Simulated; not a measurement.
A: La$_{2}$CuO$_{4}$ (space group Cmce), a = 5.2666 Å, b = 13.0183 Å, c = 5.4446 Å, α = 90.00°, β = 90.00°, γ = 90.00°
B: K$_{2}$NiO$_{2}$ (space group I4/mmm), a = b = 3.917 Å, c = 12.617 Å, α = β = γ = 90.00°
C: NbP (NbAs type, space group I4_1md), a = b = 3.320 Å, c = 11.288 Å, α = β = γ = 90.00°
D: SiO2 (alpha-cristobalite type, space group P4_12_12), a = 5.0310 Å, b = 5.0310 Å, c = 7.0144 Å, α = 90.00°, β = 90.00°, γ = 90.00°
E: CoPdO₂ (delafossite type, space group R-3m), a = 2.815 Å, b = 2.815 Å, c = 17.632 Å, α = 90.00°, β = 90.00°, γ = 120.00°

Scan: energy against volume (even scaling of the relaxed cell, atoms relaxed at each volume, symmetry kept). One method and one kind of scan serve all of them; meshes and ranges differ. All were relaxed with their symmetry unable to fall. At this level the bands of NbP touch or barely overlap. CoPdO2 is run without spin polarisation and with no Hubbard U. CoPdO2 was placed on the delafossite prototype, the structure in which the real compound (PdCoO2) crystallises. K2NiO2 is run spin-polarised and with no Hubbard U. La2CuO4 is run without spin polarisation and with no Hubbard U, though the real crystal is an antiferromagnetic insulator. NbP is run without spin polarisation. NbP was placed on the NbAs prototype, the structure in which the real compound crystallises. Relaxed K2NiO2 ends ferromagnetic. The magnetic order is the one the run started from; other orders were not tried. (This holds for the magnetic or f-shell members.)

Question: Put the candidates in order of bulk modulus at fixed cell shape (fitted), lowest first, for PBEsol (plane waves to 420 eV, PAW, scalar-relativistic).

Answer: D (14.2 GPa), B (32.8 GPa), A (138 GPa), C (205 GPa), E (238 GPa)

(A scan under strain: stresses follow from slopes of the energy per volume, elastic moduli from its curvatures.)
